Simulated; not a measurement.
Input:

Input:
```yaml
crystal:
  lattice:
    - [1.5333209547, -2.236301426, 0.0]
    - [1.5333209547, 2.236301426, 0.0]
    - [0.0, 0.0, 4.3146735032]
  atoms:
    - { symbol: Zn, position: [0.5, 0.5, 0.5] }
    - { symbol: Ag, position: [0.0, 0.0, 0.0] }
kpoints:
  mp_grid: { grid: [16, 16, 10] }
basis: { xc_grid: 2 }
hamiltonian:
  xc: lda
  pseudopotentials: { kind: paw }
scf:
  occupations: { method: gaussian, width: 0.1 }
relax:
  f_tol: 0.002
  max_steps: 60
  cell: { stress_tol: 0.015 }
output: { eigenvalues: true }
```

Output (shortened):

```
Pseudopotential: Zn, paw, valence charge 12
Pseudopotential: Ag, paw, valence charge 19
Functional definition: SPW92
Crystal: 2 atoms, lattice volume = 29.590 Å³
Basis set: ecut = 420 eV, 613 PW (Γ), exchange–correlation on 40×40×60 points (8 copies of the dense FFT grid, shifted against one another)
Bands: 20, of which v1, the nominal top of the filled ones, is band 16 counted from 1 (15 counted from 0)
Symmetry: 8 space group operations
Space group: Cmmm (ITA 65), of the structure as read, at distance tolerance 3.1e-5 Å
k-points: 438 of 2560
the search or the solves at the SCF's close seem to have found levels that the self-consistency loop had missed (the run counts 1) …
SCF 1 converged in 7 iterations: F = -10704.457551 eV  dr2 = 1.27e-8
relax step   1: F+E_penalty+E_count = -10704.45755059 eV  Δ(F+E_penalty+E_count) = +0.000e0 eV  max|allowed force component| = 0.000e0 eV/Å  Δτ_max = 0.0000 Å  P = +0.113 GPa  Ω = 29.590 Å³  (7 SCF iters, dr2 threshold 1.00e-7 eV, accepted)
Crystal: 2 atoms, lattice volume = 29.639 Å³
Basis set: ecut = 420 eV, 605 PW (Γ), exchange–correlation on 40×40×60 points (8 copies of the dense FFT grid, shifted against one another)
SCF 2 converged in 5 iterations: F = -10704.459040 eV  dr2 = 2.46e-8
relax step   2: F+E_penalty+E_count = -10704.45903995 eV  Δ(F+E_penalty+E_count) = -1.489e-3 eV  max|allowed force component| = 0.0 eV/Å  Δτ_max = 0.0000 Å  P = -0.108 GPa  Ω = 29.639 Å³  energy of the carried Pulay correction = -1.357e-5 eV  (5 SCF iters, …
Crystal: 2 atoms, lattice volume = 29.558 Å³
Basis set: ecut = 420 eV, 601 PW (Γ), exchange–correlation on 40×40×60 points (8 copies of the dense FFT grid, shifted against one another)
SCF 3 converged in 6 iterations: F = -10704.460652 eV  dr2 = 1.23e-8
relax step   3: F+E_penalty+E_count = -10704.46065185 eV  Δ(F+E_penalty+E_count) = -1.612e-3 eV  max|allowed force component| = 0.0 eV/Å  Δτ_max = 0.0000 Å  P = +0.166 GPa  Ω = 29.558 Å³  energy of the carried Pulay correction = +1.044e-5 eV  (6 SCF iters, …
Crystal: 2 atoms, lattice volume = 29.668 Å³
SCF 4 converged in 5 iterations: F = -10704.461517 eV  dr2 = 1.09e-8
relax step   4: F+E_penalty+E_count = -10704.46151695 eV  Δ(F+E_penalty+E_count) = -8.651e-4 eV  max|allowed force component| = 0.0 eV/Å  Δτ_max = 0.0000 Å  P = -0.339 GPa  Ω = 29.668 Å³  energy of the carried Pulay correction = -2.048e-5 eV  (5 SCF iters, …
Crystal: 2 atoms, lattice volume = 29.619 Å³
Basis set: ecut = 420 eV, 593 PW (Γ), exchange–correlation on 40×40×60 points (8 copies of the dense FFT grid, shifted against one another)
SCF 5 converged in 5 iterations: F = -10704.462578 eV  dr2 = 5.36e-8
relax step   5: F+E_penalty+E_count = -10704.46257831 eV  Δ(F+E_penalty+E_count) = -1.061e-3 eV  max|allowed force component| = 0.000e0 eV/Å  Δτ_max = 0.0000 Å  P = -0.185 GPa  Ω = 29.619 Å³  energy of the carried Pulay correction = -6.301e-6 eV  (5 SCF …
Crystal: 2 atoms, lattice volume = 29.627 Å³
Basis set: ecut = 420 eV, 587 PW (Γ), exchange–correlation on 40×40×60 points (8 copies of the dense FFT grid, shifted against one another)
SCF 6 converged in 5 iterations: F = -10704.465816 eV  dr2 = 1.69e-7
relax step   6: F+E_penalty+E_count = -10704.46581618 eV  Δ(F+E_penalty+E_count) = -3.238e-3 eV  max|allowed force component| = 0.0 eV/Å  Δτ_max = 0.0000 Å  P = -0.343 GPa  Ω = 29.627 Å³  energy of the carried Pulay correction = -7.553e-6 eV  (5 SCF iters, …
Crystal: 2 atoms, lattice volume = 29.593 Å³
Basis set: ecut = 420 eV, 583 PW (Γ), exchange–correlation on 40×40×60 points (8 copies of the dense FFT grid, shifted against one another)
SCF 7 converged in 6 iterations: F = -10704.471439 eV  dr2 = 2.82e-8
relax step   7: F+E_penalty+E_count = -10704.47143897 eV  Δ(F+E_penalty+E_count) = -5.623e-3 eV  max|allowed force component| = 0.0 eV/Å  Δτ_max = 0.0000 Å  P = -0.422 GPa  Ω = 29.593 Å³  energy of the carried Pulay correction = +3.166e-6 eV  (6 SCF iters, …
Crystal: 2 atoms, lattice volume = 29.364 Å³
Basis set: ecut = 420 eV, 563 PW (Γ), exchange–correlation on 40×40×60 points (8 copies of the dense FFT grid, shifted against one another)
SCF 8 converged in 6 iterations: F = -10704.484633 eV  dr2 = 2.06e-8
relax step   8: F+E_penalty+E_count = -10704.48463297 eV  Δ(F+E_penalty+E_count) = -1.319e-2 eV  max|allowed force component| = 0.0 eV/Å  Δτ_max = 0.0000 Å  P = +0.053 GPa  Ω = 29.364 Å³  energy of the carried Pulay correction = +6.990e-5 eV  (6 SCF iters, …
Crystal: 2 atoms, lattice volume = 29.251 Å³
[...]
relax step  14: F+E_penalty+E_count = -10704.50761244 eV  Δ(F+E_penalty+E_count) = -7.290e-3 eV  max|allowed force component| = 0.0 eV/Å  Δτ_max = 0.0000 Å  P = +0.443 GPa  Ω = 29.254 Å³  energy of the carried Pulay correction = +1.351e-6 eV  (5 SCF iters, …
Crystal: 2 atoms, lattice volume = 29.147 Å³
Basis set: ecut = 420 eV, 585 PW (Γ), exchange–correlation on 40×40×54 points (8 copies of the dense FFT grid, shifted against one another)
SCF 15 converged in 6 iterations: F = -10704.521027 eV  dr2 = 2.35e-8
relax step  15: F+E_penalty+E_count = -10704.52102732 eV  Δ(F+E_penalty+E_count) = -1.341e-2 eV  max|allowed force component| = 0.0 eV/Å  Δτ_max = 0.0000 Å  P = +0.576 GPa  Ω = 29.147 Å³  energy of the carried Pulay correction = +4.695e-5 eV  (6 SCF iters, …
Crystal: 2 atoms, lattice volume = 29.094 Å³
Basis set: ecut = 420 eV, 545 PW (Γ), exchange–correlation on 40×40×54 points (8 copies of the dense FFT grid, shifted against one another)
SCF 16 converged in 6 iterations: F = -10704.533872 eV  dr2 = 1.30e-8
relax step  16: F+E_penalty+E_count = -10704.53387203 eV  Δ(F+E_penalty+E_count) = -1.284e-2 eV  max|allowed force component| = 0.0 eV/Å  Δτ_max = 0.0000 Å  P = +0.504 GPa  Ω = 29.094 Å³  energy of the carried Pulay correction = +7.370e-5 eV  (6 SCF iters, …
Crystal: 2 atoms, lattice volume = 29.046 Å³
Basis set: ecut = 420 eV, 559 PW (Γ), exchange–correlation on 40×40×54 points (8 copies of the dense FFT grid, shifted against one another)
SCF 17 converged in 6 iterations: F = -10704.532338 eV  dr2 = 4.15e-8
relax step  17: F+E_penalty+E_count = -10704.53233765 eV  Δ(F+E_penalty+E_count) = +1.534e-3 eV  max|allowed force component| = 0.0 eV/Å  Δτ_max = 0.0000 Å  P = +0.313 GPa  Ω = 29.046 Å³  energy of the carried Pulay correction = +9.733e-5 eV  (6 SCF iters, …
Crystal: 2 atoms, lattice volume = 29.105 Å³
Basis set: ecut = 420 eV, 575 PW (Γ), exchange–correlation on 40×40×54 points (8 copies of the dense FFT grid, shifted against one another)
SCF 18 converged in 9 iterations: F = -10704.538666 eV  dr2 = 1.44e-13
relax step  18: F+E_penalty+E_count = -10704.53866597 eV  Δ(F+E_penalty+E_count) = -4.794e-3 eV  max|allowed force component| = 0.000e0 eV/Å  Δτ_max = 0.0000 Å  P = +0.176 GPa  Ω = 29.105 Å³  energy of the carried Pulay correction = +7.027e-5 eV  (9 SCF iters, accepted)
Crystal: 2 atoms, lattice volume = 29.120 Å³
SCF 19 converged in 4 iterations: F = -10704.538851 eV  dr2 = 7.08e-8
relax step  19: F+E_penalty+E_count = -10704.53885106 eV  Δ(F+E_penalty+E_count) = -1.851e-4 eV  max|allowed force component| = 0.0 eV/Å  Δτ_max = 0.0000 Å  P = +0.027 GPa  Ω = 29.120 Å³  energy of the carried Pulay correction = +6.445e-5 eV  (4 SCF iters, …
Crystal: 2 atoms, lattice volume = 29.142 Å³
SCF 20 converged in 5 iterations: F = -10704.538885 eV  dr2 = 3.43e-9
relax step  20: F+E_penalty+E_count = -10704.53888546 eV  Δ(F+E_penalty+E_count) = -3.441e-5 eV  max|allowed force component| = 0.0 eV/Å  Δτ_max = 0.0000 Å  P = -0.052 GPa  Ω = 29.142 Å³  energy of the carried Pulay correction = +5.719e-5 eV  (5 SCF iters, …
Crystal: 2 atoms, lattice volume = 29.107 Å³
SCF 21 converged in 5 iterations: F = -10704.538882 eV  dr2 = 3.68e-9
relax step  21: F+E_penalty+E_count = -10704.53888163 eV  Δ(F+E_penalty+E_count) = +3.826e-6 eV  max|allowed force component| = 0.0 eV/Å  Δτ_max = 0.0000 Å  P = +0.149 GPa  Ω = 29.107 Å³  energy of the carried Pulay correction = +6.793e-5 eV  (5 SCF iters, …
Crystal: 2 atoms, lattice volume = 29.135 Å³
SCF 22 converged in 8 iterations: F = -10704.538908 eV  dr2 = 3.44e-13
relax step  22: F+E_penalty+E_count = -10704.53890824 eV  Δ(F+E_penalty+E_count) = -2.278e-5 eV  max|allowed force component| = 0.0 eV/Å  Δτ_max = 0.0000 Å  P = -0.003 GPa  Ω = 29.135 Å³  energy of the carried Pulay correction = +5.976e-5 eV  (8 SCF iters, accepted)
Crystal: 2 atoms, lattice volume = 29.135 Å³
SCF 23 converged in 4 iterations: F = -10704.538910 eV  dr2 = 4.34e-10
relax step  23: F+E_penalty+E_count = -10704.53891012 eV  Δ(F+E_penalty+E_count) = -1.880e-6 eV  max|allowed force component| = 0.0 eV/Å  Δτ_max = 0.0000 Å  P =  0.000 GPa  Ω = 29.135 Å³  energy of the carried Pulay correction = +5.983e-5 eV  (4 SCF iters, …
Crystal: 2 atoms, lattice volume = 29.135 Å³
Basis set: ecut = 420 eV, 575 PW (Γ), exchange–correlation on 40×40×48 points (8 copies of the dense FFT grid, shifted against one another)
SCF 24 converged in 7 iterations: F = -10704.541581 eV  dr2 = 2.86e-13
relax step  24: F+E_penalty+E_count = -10704.54158083 eV  Δ(F+E_penalty+E_count) = -2.671e-3 eV  max|allowed force component| = 0.0 eV/Å  Δτ_max = 0.0000 Å  P = +0.212 GPa  Ω = 29.135 Å³  stress off target by 5.86e-1 GPa  SCF on the basis re-selected at this …
Crystal: 2 atoms, lattice volume = 29.170 Å³
SCF 25 converged in 4 iterations: F = -10704.542139 eV  dr2 = 4.80e-8
relax step  25: F+E_penalty+E_count = -10704.54213871 eV  Δ(F+E_penalty+E_count) = -5.579e-4 eV  max|allowed force component| = 0.000e0 eV/Å  Δτ_max = 0.0000 Å  P = +0.029 GPa  Ω = 29.170 Å³  energy of the carried Pulay correction = -1.374e-5 eV  (4 SCF …
Crystal: 2 atoms, lattice volume = 29.033 Å³
Basis set: ecut = 420 eV, 559 PW (Γ), exchange–correlation on 40×40×48 points (8 copies of the dense FFT grid, shifted against one another)
SCF 26 converged in 6 iterations: F = -10704.543602 eV  dr2 = 9.82e-8
relax step  26: F+E_penalty+E_count = -10704.54360211 eV  Δ(F+E_penalty+E_count) = -1.463e-3 eV  max|allowed force component| = 0.0 eV/Å  Δτ_max = 0.0000 Å  P = +0.566 GPa  Ω = 29.033 Å³  energy of the carried Pulay correction = +1.098e-5 eV  (6 SCF iters, …
Crystal: 2 atoms, lattice volume = 29.338 Å³
SCF 27 converged in 5 iterations: F = -10704.543864 eV  dr2 = 1.30e-7
relax step  27: F+E_penalty+E_count = -10704.54386401 eV  Δ(F+E_penalty+E_count) = -2.619e-4 eV  max|allowed force component| = 0.0 eV/Å  Δτ_max = 0.0000 Å  P = -0.769 GPa  Ω = 29.338 Å³  energy of the carried Pulay correction = -8.128e-5 eV  (5 SCF iters, …
Crystal: 2 atoms, lattice volume = 29.154 Å³
SCF 28 converged in 5 iterations: F = -10704.544444 eV  dr2 = 2.56e-8
relax step  28: F+E_penalty+E_count = -10704.54444360 eV  Δ(F+E_penalty+E_count) = -5.796e-4 eV  max|allowed force component| = 0.0 eV/Å  Δτ_max = 0.0000 Å  P = +0.019 GPa  Ω = 29.154 Å³  energy of the carried Pulay correction = -2.550e-5 eV  (5 SCF iters, …
Crystal: 2 atoms, lattice volume = 29.160 Å³
SCF 29 converged in 4 iterations: F = -10704.544451 eV  dr2 = 3.66e-9
relax step  29: F+E_penalty+E_count = -10704.54445093 eV  Δ(F+E_penalty+E_count) = -7.336e-6 eV  max|allowed force component| = 0.0 eV/Å  Δτ_max = 0.0000 Å  P = -0.003 GPa  Ω = 29.160 Å³  energy of the carried Pulay correction = -2.692e-5 eV  (4 SCF iters, …
Crystal: 2 atoms, lattice volume = 29.160 Å³
SCF 30 converged in 7 iterations: F = -10704.544603 eV  dr2 = 1.59e-13
relax step  30: F+E_penalty+E_count = -10704.54460318 eV  Δ(F+E_penalty+E_count) = -1.522e-4 eV  max|allowed force component| = 0.0 eV/Å  Δτ_max = 0.0000 Å  P = -0.002 GPa  Ω = 29.160 Å³  stress off target by 1.69e-2 GPa  SCF on the basis re-selected at this …
Crystal: 2 atoms, lattice volume = 29.159 Å³
SCF 31 converged in 4 iterations: F = -10704.544604 eV  dr2 = 2.84e-10
relax step  31: F+E_penalty+E_count = -10704.54460414 eV  Δ(F+E_penalty+E_count) = -9.544e-7 eV  max|allowed force component| = 0.0 eV/Å  Δτ_max = 0.0000 Å  P = +0.000 GPa  Ω = 29.159 Å³  energy of the carried Pulay correction = -3.429e-7 eV  (4 SCF iters, …
Crystal: 2 atoms, lattice volume = 29.159 Å³
SCF 32 converged in 5 iterations: F = -10704.544604 eV  dr2 = 4.93e-13
relax step  32: F+E_penalty+E_count = -10704.54460433 eV  Δ(F+E_penalty+E_count) = -1.983e-7 eV  max|allowed force component| = 0.0 eV/Å  Δτ_max = 0.0000 Å  P = +0.000 GPa  Ω = 29.159 Å³  stress off target by 2.03e-3 GPa  SCF on the basis re-selected at this …
SCF converged after 5 iterations
Stability not checked: this state was not tested for a lower state beside it, because too few of the mixer's solves of this state at the end of the SCF gave a …
Free energy (F): -10704.544604 eV
Harris-Foulkes:  -10704.544604 eV  (|F-HF|=1.82e-12)
Internal energy: -10704.541819 eV  (E = F + TS)
E sigma→0 (E₀):  -10704.543212 eV
Entropy (-TS):   -0.002785 eV (-1.392 meV/atom)
Fermi energy:    16.215725 eV
--- Per-component energies (eV) ---
  E_band       = -163.247650
  E_kinetic    = 660.722219
  E_local      = -3607.959155  (includes V_loc(G=0)·N_el)
  E_nonlocal   = 699.736934
  E_hartree    = 1590.639554
  E_xc         = -321.219786
  E_vxc        = -290.725654  (∫ρ·V_xc dr)
  E_paw        = -5523.556779  (= ΣΔE_a)
  E_vpaw       = -806.300944  (= ΣTr[D̂ρ^β])
  E_aug_tail   = -0.000135  (compensation charges beyond the density's cutoff)
  E_ewald      = -4205.186621
  E_core_change = 2.281949  (= ΣΔE_core)
  E_smearing   = -0.002785  (= −TS)
  E_closure    = 0.000000  (closes the sum)
  Σ components = -10704.544604   (vs F -10704.544604, Δ=0.00e0)
--- Forces (eV/Å), atoms counted from 1 ---
  atom   1  Zn     0.00000000     0.00000000     0.00000000
  atom   2  Ag     0.00000000     0.00000000     0.00000000
  max |Σ_I F_I| component: 0.0 eV/Å
--- Stress (GPa, compression-positive) ---
        0.002027       0.000000       0.000000
        0.000000      -0.000033       0.000000
        0.000000       0.000000      -0.000937
  P = ⅓ Tr σ = 0.0004 GPa (0.004 kbar)
--- Band table (eV; the first three rows and the last of 438) ---
  k-point 0: bands = ["-76.4938", "-40.0371", "-39.9957", "-39.9957", "6.0606", "7.8775", "7.9105", "8.5839", "8.5840", "8.7610", "10.2525", "10.5904", "11.7371", "11.7371", "11.8757", "19.4384", "22.8185", "22.8186", "25.2837", "28.7221"]
  k-point 1: bands = ["-76.4937", "-40.0387", "-39.9956", "-39.9956", "6.2112", "7.9199", "7.9417", "8.5914", "8.5914", "8.7702", "10.2220", "10.5901", "11.6652", "11.6652", "11.8649", "18.4306", "23.0729", "23.0729", "26.5275", "28.6440"]
  k-point 2: bands = ["-76.4935", "-40.0429", "-39.9954", "-39.9954", "6.6505", "8.0279", "8.0365", "8.6125", "8.6125", "8.7947", "10.1374", "10.5807", "11.4818", "11.4818", "11.8362", "16.5466", "23.8022", "23.8023", "28.4375", "28.9885"]
  k-point 437: bands = ["-76.4853", "-40.0534", "-40.0534", "-40.0418", "8.2597", "8.3451", "8.3451", "8.9448", "9.0695", "9.4052", "9.6292", "9.6293", "11.9949", "12.4176", "18.1021", "20.3400", "20.3403", "20.6982", "20.8385", "20.8388"]
--- Relaxed structure (28 steps of the walk, 26 accepted, 4 SCFs on fresh bases) ---
  F+E_penalty+E_count = -10704.54460433 eV   max|allowed force component| = 0.0 eV/Å   (the final SCF, on the basis selected at the relaxed cell)
  cell:  # Å, volume = 29.1595 Å³
    - [2.096206170456243, -2.096253079883788, 0.0]
    - [2.096206170456243, 2.096253079883788, 0.0]
    - [0.0, 0.0, 3.3179692787394286]
  atoms:
    - { symbol: Zn, position: [0.49999999999999994, 0.49999999999999994, 0.5000000000000001] }
    - { symbol: Ag, position: [0.0, 0.0, 0.0] }
```

Cost: very roughly 7 core-minutes on shared cores.

Space group after relaxation: P4/mmm (L1₀ or tetragonal B2). The first step of the workflow began from a Materials Project structure, measured or hypothetical; the Crystallography Open Database copy checked does not list it. COD files the formula under space group No. 221. Its standing as an ambient phase is unchecked. The LDA relaxation started from an orthorhombic cell (Cmmm) and raised its symmetry to tetragonal, with a large change of the cell's shape; whether a further distortion lowers the energy is not shown. No spin polarisation was allowed. Scalar-relativistic: spin–orbit coupling is off unless named, which matters more the heavier the elements.

Potentials: the later of the program's two PAW sets.

The program is a plane-wave DFT code.
